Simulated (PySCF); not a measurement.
A molecule has these computed properties:

- mean static polarisability (B3LYP/def2-TZVP, PySCF; gas phase, geometry PBE0-D3(BJ)/def2-SVP): 59.0 bohr³
- mean static polarisability (PBE/def2-TZVP, PySCF; gas phase, geometry PBE0-D3(BJ)/def2-SVP): 61.3 bohr³
- dipole moment (B3LYP/def2-TZVP, PySCF; gas phase, geometry PBE0-D3(BJ)/def2-SVP): 2.66 D
- orbital gap (B3LYP/def2-TZVP, PySCF; gas phase, geometry PBE0-D3(BJ)/def2-SVP): 7.15 eV
- dipole moment (PBE/def2-TZVP, PySCF; gas phase, geometry PBE0-D3(BJ)/def2-SVP): 2.59 D
- highest occupied level (B3LYP/def2-TZVP, PySCF; gas phase, geometry PBE0-D3(BJ)/def2-SVP): -7.41 eV
- highest occupied level (PBE/def2-TZVP, PySCF; gas phase, geometry PBE0-D3(BJ)/def2-SVP): -6.35 eV
- orbital gap (PBE/def2-TZVP, PySCF; gas phase, geometry PBE0-D3(BJ)/def2-SVP): 5.60 eV

Task: Identify it.
(A) C4H6OSe (SMILES C1=C[Se]CCO1)
(B) C2H8FGaO (SMILES O.[CH3][Ga]([CH3])[F])
(C) C4H3FOS (SMILES Oc1cc(F)cs1)
(D) F3OV (SMILES [O]=[V]([F])([F])[F])

Result: B, C2H8FGaO (SMILES O.[CH3][Ga]([CH3])[F]). The others differ: F3OV (SMILES [O]=[V]([F])([F])[F]) has dipole moment 0.36 D (PBE/def2-TZVP, PySCF; gas phase, geometry ωB97X-D3(BJ)/def2-SVP) and mean static polarisability 33.3 bohr³ (PBE/def2-TZVP, PySCF; gas phase, geometry ωB97X-D3(BJ)/def2-SVP); C4H6OSe (SMILES C1=C[Se]CCO1) has dipole moment 1.16 D (PBE/def2-TZVP, PySCF; gas phase, geometry B3LYP-D3(BJ)/def2-SVP) and orbital gap 3.76 eV (PBE/def2-TZVP, PySCF; gas phase, geometry B3LYP-D3(BJ)/def2-SVP); C4H3FOS (SMILES Oc1cc(F)cs1) has orbital gap 3.96 eV (PBE/def2-TZVP, PySCF; gas phase, geometry ωB97X-D3(BJ)/def2-SVP) and highest occupied level -5.24 eV (PBE/def2-TZVP, PySCF; gas phase, geometry ωB97X-D3(BJ)/def2-SVP).
